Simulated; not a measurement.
An input:

Input:
```yaml
crystal:
  lattice:
    - [4.0636511348, 0.0, 0.0]
    - [-2.0318255674, 3.5192251149, 0.0]
    - [0.0, 0.0, 5.1194347683]
  atoms:
    - { symbol: Ni, position: [0.0, 0.0, 0.5] }
    - { symbol: Ni, position: [0.0, 0.0, 0.0] }
    - { symbol: Bi, position: [0.3333333333, 0.6666666667, 0.25] }
    - { symbol: Bi, position: [0.6666666667, 0.3333333333, 0.75] }
kpoints:
  mp_grid: { grid: [12, 12, 8] }
  band_path:
    path:
      - [[0.0, 0.0, 0.0], [0.5, 0.0, 0.0], [0.3333333333, 0.3333333333, 0.0], [0.0, 0.0, 0.0], [0.0, 0.0, 0.5], [0.5, 0.0, 0.5], [0.3333333333, 0.3333333333, 0.5], [0.0, 0.0, 0.5]]  # Γ-M-K-Γ-A-L-H-A
      - [[0.5, 0.0, 0.5], [0.5, 0.0, 0.0]]  # L-M
      - [[0.3333333333, 0.3333333333, 0.5], [0.3333333333, 0.3333333333, 0.0]]  # H-K
    npoints: 12
basis: { xc_grid: 2 }
hamiltonian:
  xc: lda
  pseudopotentials: { kind: paw }
scf:
  n_extra_bands: 8
  convergence: { dr2_threshold: 0.0000000001 }
  occupations: { method: gaussian, width: 0.1 }
checkpoint: { write: metal.run }
output:
  forces: true
  stress: true
  eigenvalues: true
  cutoff_correction: 700 eV
  dos:
    e_range: [-15.0, 12.0]
    de: 0.05
    nscf_kmesh: { grid: [18, 18, 12] }
    projected: { site_lists: { cell: [Bi, Ni] } }
```

Problem. How many symmetry operations and irreducible k-points will the run report?

Solution. 24 operations, 95 of 1152 k-points.

Problem. With a cutoff of 420 eV, how many plane waves at Γ?

Solution. 1421.

It took roughly 26 core-seconds on shared server cores.

Space group P6_3/mmc (NiAs type). The workflow started from a Materials Project entry (that database holds measured and hypothetical structures alike); the Crystallography Open Database copy checked does not list it. Its standing as an ambient phase is unchecked. Symmetry was held in the LDA relaxation; of distortions, only those at the zone centre were tested. No spin polarisation was allowed. Spin–orbit coupling is left out wherever it is not named.

Potentials: the later of the program's two PAW sets.

The program is a plane-wave DFT code.
